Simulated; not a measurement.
Input and command of a calculation (plane waves; scalar-relativistic PAW potentials unless the input names others):

```yaml
crystal:
  lattice:
    - [-4.1650667341, 4.1650667341, 4.1650667341]
    - [4.1650667341, -4.1650667341, 4.1650667341]
    - [4.1650667341, 4.1650667341, -4.1650667341]
  atoms:
    - { symbol: Cs, position: [0.0, 0.5, 0.5] }
    - { symbol: Cs, position: [0.5, 0.0, 0.5] }
    - { symbol: Cs, position: [0.5, 0.5, 0.0] }
    - { symbol: Li, position: [0.0, 0.0, 0.0] }
    - { symbol: Cl, position: [0.3425506672, 0.3425506672, 0.3425506672] }
    - { symbol: Cl, position: [0.6574493328, 0.0, 0.0] }
    - { symbol: Cl, position: [0.0, 0.0, 0.6574493328] }
    - { symbol: Cl, position: [0.0, 0.6574493328, 0.0] }
basis:
  ecutwfc: 420
kpoints:
  mp_grid: { grid: [4, 4, 4] }
hamiltonian:
  xc: pbe
  hubbard: { sites: [{ species: Cl, l: p, u_eff: 20.0 }] }
scf:
  occupations: { method: gaussian, width: 0.02 }
  max_iter: 50
output:
  forces: true
  eigenvalues: true
  stress: true
```

```bash
dft run input.yaml --threads 1 --pin off --max-ram 2560MiB --backend cpu --events-out ev --progress --plain --runs-dir out
```

Abridged log:
```
Basis set: ecut = 420 eV, 5481 PW (Γ), exchange–correlation on 100×100×100 points (8 copies of the dense FFT grid, shifted against one another)
Bands: 37, of which v1, the nominal top of the filled ones, is band 29 counted from 1 (28 counted from 0)
Symmetry: 24 space group operations
k-points: 8 of 64 (time reversal used)
SCF iter   1: F=—  HF=-21540.549786 eV  |F-HF|=—  |Δ(HF+E_count)|=         —  Δρ=2.09e-2  dr2=2.41e0  ethr=3.10e-3  ⟨swp⟩=9.5  Hψ=1536  notcnv=0
SCF iter   2: F=—  HF=-21543.972182 eV  |F-HF|=—  |Δ(HF+E_count)|=    3.42e0  Δρ=9.61e-3  dr2=6.02e-1  ethr=3.10e-3  ⟨swp⟩=3.1  Hψ=555  notcnv=0  defer=18
SCF iter   3: F=—  HF=-21545.438838 eV  |F-HF|=—  |Δ(HF+E_count)|=    1.47e0  Δρ=2.34e-3  dr2=1.66e-2  ethr=1.04e-3  ⟨swp⟩=3.1  Hψ=683  notcnv=0  defer=20
SCF iter   4: F=—  HF=-21545.451357 eV  |F-HF|=—  |Δ(HF+E_count)|=   1.25e-2  Δρ=7.30e-4  dr2=2.52e-3  ethr=2.86e-5  ⟨swp⟩=2.5  Hψ=570  notcnv=0  defer=20
SCF iter   5: F=—  HF=-21545.454492 eV  |F-HF|=—  |Δ(HF+E_count)|=   3.13e-3  Δρ=8.05e-5  dr2=3.43e-5  ethr=4.34e-6  ⟨swp⟩=2.0  Hψ=516  notcnv=0  defer=20
SCF iter   6: F=—  HF=-21545.454448 eV  |F-HF|=—  |Δ(HF+E_count)|=   4.34e-5  Δρ=1.67e-5  dr2=1.09e-6  ethr=5.91e-8  ⟨swp⟩=2.0  Hψ=427  notcnv=0  defer=20
SCF iter   7: F=-21545.454451 eV  HF=-21545.454451 eV  |F-HF|=2.01e-8  |Δ(HF+E_count)|=   2.76e-6  Δρ=2.46e-6  dr2=1.67e-8  ethr=1.72e-10  ⟨swp⟩=14.0  Hψ=1725  notcnv=0
SCF 1 converged in 7 iterations: F = -21545.454451 eV  dr2 = 1.67e-8
SCF converged after 7 iterations
Free energy (F): -21545.454451 eV
Harris-Foulkes:  -21545.454451 eV  (|F-HF|=2.01e-8)
Internal energy: -21545.454451 eV  (E = F + TS)
E sigma→0 (E₀):  -21545.454451 eV
Fermi energy:    0.964278 eV
--- Forces (eV/Å), atoms counted from 1 ---
  atom   1  Cs     0.00000000     0.00000000     0.00000000
  atom   2  Cs     0.00000000     0.00000000     0.00000000
  atom   3  Cs     0.00000000     0.00000000     0.00000000
  atom   4  Li     0.00000000     0.00000000     0.00000000
  atom   5  Cl    -0.11019513    -0.11019513    -0.11019513
  atom   6  Cl    -0.11019513     0.11019513     0.11019513
  atom   7  Cl     0.11019513     0.11019513    -0.11019513
  atom   8  Cl     0.11019513    -0.11019513     0.11019513
--- Stress (GPa, compression-positive) ---
        0.455475       0.000000       0.000000
        0.000000       0.455475       0.000000
        0.000000       0.000000       0.455475
  P = ⅓ Tr σ = 0.4555 GPa (4.555 kbar)
Occupation matrices written to <dir>
```

Question: Find the fault.

Answer: The fault is an enormous or negative U (hamiltonian.hubbard: not typed → {"sites": [{"species": "Cl", "l": "p", "u_eff": 20.0}]}, the first being the value of the sound run). Setting it back cures it. The run converged all the same, with an energy at zero smearing 567 meV/atom above the reference's (the Hamiltonian itself differs), pressure 0.46 GPa, largest force 0.191 eV/Å, gap on the mesh 10.61 eV, so convergence alone doesn't show that an input is right. A reference run on usual settings, whose relaxation ended at this geometry, converged, and the end of its own relaxation has pressure -0.01 GPa, largest force 0.002 eV/Å, gap on the mesh 4.81 eV.

The run took 9.4 s on 1 thread of Arm Neoverse V1 (shared host), peak memory 0.47 GiB.